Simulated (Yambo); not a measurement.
Yambo run on Pb2SeS (space group P4/mmm, No. 123). The wavefunctions are PBE (stringent potentials; pw.x of Quantum ESPRESSO, ONCV potentials, scalar-relativistic) ones on a 2×2×2 mesh (37 occupied bands); a = b = 4.2400 Å, c = 6.0195 Å, α = β = γ = 90.00°.

Yambo input:

```
rim_cut
gw0
dyson
el_el_corr
HF_and_locXC
cohsex
em1s
RandQpts= 1000000
RandGvec= 1 Ry
EXXRLvcs= 104 Ry
VXCRLvcs= 416 Ry
Chimod= "HARTREE"
% BndsRnXs
 18 | 326 |
%
NGsBlkXs= 12 Ry
% LongDrXs
 1.0 | 1.0 | 1.0 |
%
ExtendOut
% QPkrange
 4 | 4 | 37 | 38 |
%
```

k points by index: 4 = R.

Table of the .qp output:

```
#    K-point    Band    Eo [eV]    E [eV]    E-Eo [eV]    Vxc [eV]    Vnlxc [eV]    Sc|Eo [eV]    Re(Z)    Im(Z)
#
    4    37    0.000000    -2.338240    -2.338240    -14.51865    -16.03685    -0.820042    1.000000    0.000000
    4    38    0.155426    -1.587909    -1.743335    -9.849755    -6.192762    -5.400327    1.000000    0.000000
```
(The two width columns are left out.) Convergence of these settings isn't established.

Spin-orbit coupling is not included.

Geometry relaxed with PBEsol.

The structure is a Materials Project entry; no match was found in the copy of COD used, and its stability was not checked.
